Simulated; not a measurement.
## BP: a form to analyse

The cell below is in an arbitrary setting: basis, origin, orientation and order of atoms are not standard.

```
CELL_PARAMETERS angstrom
     -6.21035     3.19268     5.32537
      6.21035     0.00000     5.32537
     -6.21035     3.19268     0.00000
ATOMIC_POSITIONS crystal
  B  0.72212 0.85426 0.14578
  B  0.51890 0.35426 0.34900
  B  0.69491 0.67826 0.67300
  B  0.89812 0.17826 0.46978
  P  0.01302 0.35483 0.35489
  P  0.19015 0.67769 0.67775
  P  0.40401 0.17769 0.46390
  P  0.22687 0.85483 0.14103
```

Reduce this cell to its standard setting and name the space group.

Orthorhombic, point group mmm, Pearson symbol oP8; the primitive cell holds 8 atoms. Sites, in one of the equivalent choices of origin:

Space group Pnma (No. 62); a = 6.210 Å, b = 3.193 Å, c = 5.325 Å, α = 90.00°, β = 90.00°, γ = 90.00°

```json
[
 {"atom": "B", "site": "4c", "symmetry": ".m.", "x": "0.1620", "y": "0.2500", "z": "0.3984"},
 {"atom": "P", "site": "4c", "symmetry": ".m.", "x": "0.3386", "y": "0.2500", "z": "0.1069"}
]
```

Relaxed structure: LDA, not spin-polarised, no dispersion term. The cell is a decorated prototype, which may or may not be a known phase. Analysis: spglib and pymatgen, 0.01 Å.
